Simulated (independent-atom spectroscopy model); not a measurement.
YbCdCu₄: ion backscattering

Material: YbCdCu₄, density 9.884 g/cm³ (from a cell in the Crystallography Open Database). Calculated for a thin film: kinematic factor at the mean atomic weight, Rutherford cross section in the laboratory frame with L'Ecuyer screening, area = atoms × cross section. Energy loss, isotope splitting and nuclear resonances are left out, resolution is ideal, and atoms about as light as the ion give no peak.

Conditions: 2.3 MeV ⁴He ions, scattering angle 170°.

```tsv
energy (keV)	assignment	relative intensity	kinematic factor	cross section (b/sr)
1791	Cu	68.8	0.7785	0.827
1997	Cd	47.2	0.8681	2.27
2098	Yb	100.0	0.9123	4.81
```

Q: How do the shares of the listed intensity compare with the atomic fractions?

A: Yb: 46.3 % of the intensity, 16.7 % of the atoms; Cu: 31.8 % of the intensity, 66.7 % of the atoms; Cd: 21.8 % of the intensity, 16.7 % of the atoms. The Rutherford cross section grows roughly as Z².
